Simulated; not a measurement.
An input:

Input:
```yaml
crystal:
  lattice:
    - [0.0, 2.75355, 2.75355]
    - [2.75355, 0.0, 2.75355]
    - [2.75355, 2.75355, 0.0]
  atoms:
    - { symbol: Sb, position: [0.0, 0.0, 0.0] }
    - { symbol: Ga, position: [0.5, 0.5, 0.5] }
kpoints:
  mp_grid: { grid: [8, 8, 8] }
basis: { xc_grid: 2 }
hamiltonian:
  xc: pbesol
  pseudopotentials: { paw: { folder: ./paw }, kind: paw }
scf:
  occupations: { method: gaussian, width: 0.05 }
relax:
  f_tol: 0.02
  max_steps: 150
  cell: {}
output: { eigenvalues: true }
```

**Question.** How many symmetry operations and irreducible k-points will the run report?

**Answer.** 48 operations, 29 of 512 k-points.

**Question.** With a cutoff of 420 eV, how many plane waves at Γ?

**Answer.** 869.

It took around 7 core-seconds (rough) on shared server cores.

Space group Fm-3m (rock salt). The start of the workflow was typed in or built on a structure type; neither database checked (COD, Materials Project) lists it. It is not the phase usual at ambient conditions (space group No. 216). The cell was relaxed with PBEsol under the symmetry of its start; whether a distortion lowers the energy is not shown. Spin–orbit coupling is left out wherever it is not named.

Potentials: the earlier of the program's two PAW sets. The files were generated under PBE; for other functionals the program regenerates the frozen cores, and for LDA and PBEsol the local potential too.

The program is a plane-wave DFT code.
